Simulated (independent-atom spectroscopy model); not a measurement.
**X-ray reflectivity of C / GaN**

Model calculation of the specular X-ray reflectivity by Parratt recursion with Névot-Croce roughness and Henke factors; no beam divergence or background; θ is the grazing angle of incidence, not 2θ. Photon energy 8047.8 eV; layers from the top.

| layer | density (g/cm³) | thickness (nm) | roughness of its top (nm) |
| --- | --- | --- | --- |
| C | 2.05 | 48.9 | 0.27 |
| GaN | 6.15 | substrate | 0.94 |

(θ (°), log₁₀ R): (0.070, 0.00), (0.090, 0.00), (0.110, 0.00), (0.130, 0.00), (0.150, 0.00), (0.170, 0.00), (0.190, 0.00), (0.210, -0.01), (0.230, -0.03), (0.250, -0.03), (0.270, -0.05), (0.290, -0.03), (0.310, -0.08), (0.330, -0.12), (0.350, -0.53), (0.370, -1.16), (0.390, -1.39), (0.410, -1.20), (0.430, -1.42), (0.450, -2.14), (0.470, -2.05), (0.490, -1.72), (0.510, -1.88), (0.530, -2.64), (0.550, -2.63), (0.570, -2.14), (0.590, -2.21), (0.610, -2.84), (0.630, -3.31), (0.650, -2.54), (0.670, -2.48), (0.690, -2.92), (0.710, -4.31), (0.730, -2.98), (0.750, -2.74), (0.770, -3.00), (0.790, -4.24), (0.810, -3.52), (0.830, -3.03), (0.850, -3.12), (0.870, -3.81), (0.890, -4.35), (0.910, -3.38), (0.930, -3.28), (0.950, -3.67), (0.970, -5.55), (0.990, -3.83), (1.010, -3.50), (1.030, -3.67), (1.050, -4.50)

The reflectivity stays below one half from 0.35° on. Away from its ends the grid shows 8 minima deeper than 0.02 in log₁₀ R, and log₁₀ R is -4.5 at 1.05°.
